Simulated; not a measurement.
A starting guess for W:

```yaml
crystal:
  lattice:
    - [2.82252, 0.00000, 0.00000]
    - [-1.41126, 2.44438, 0.00000]
    - [0.00000, 0.00000, 4.60918]
  atoms:
    - { symbol: W, position: [0.33333, 0.66667, 0.75000] }
    - { symbol: W, position: [0.66667, 0.33333, 0.25000] }
```

Question: What pressure does DFT-r²SCAN with PAW potentials find here?

Answer: 5.2 GPa.

Question: Cell and atoms are relaxed under the start's symmetry. What changes?

Answer: The volume grows by 2.6 % and the energy changes by -100 meV/atom; space group P6_3/mmc. Structure at the end of this first relaxation, on a 13×13×7 k-mesh:
```yaml
crystal:
  lattice:
    - [2.75578, 0.00000, 0.00000]
    - [-1.37789, 2.38658, 0.00000]
    - [0.00000, 0.00000, 4.95894]
  atoms:
    - { symbol: W, position: [0.33333, 0.66667, 0.75000] }
    - { symbol: W, position: [0.66667, 0.33333, 0.25000] }
```

The start of the workflow was typed in or built on a structure type; the Crystallography Open Database copy checked does not list it. It is not the phase usual at ambient conditions (space group No. 229). The cell was relaxed with r²SCAN under the symmetry of its start; whether a distortion lowers the energy is not shown. No spin polarisation was allowed. Scalar-relativistic: spin–orbit coupling is off unless named, which matters more the heavier the elements.

Potentials: the earlier of the program's two PAW sets. The files were generated under PBE; for other functionals the program regenerates the frozen cores, and for LDA and PBEsol the local potential too.
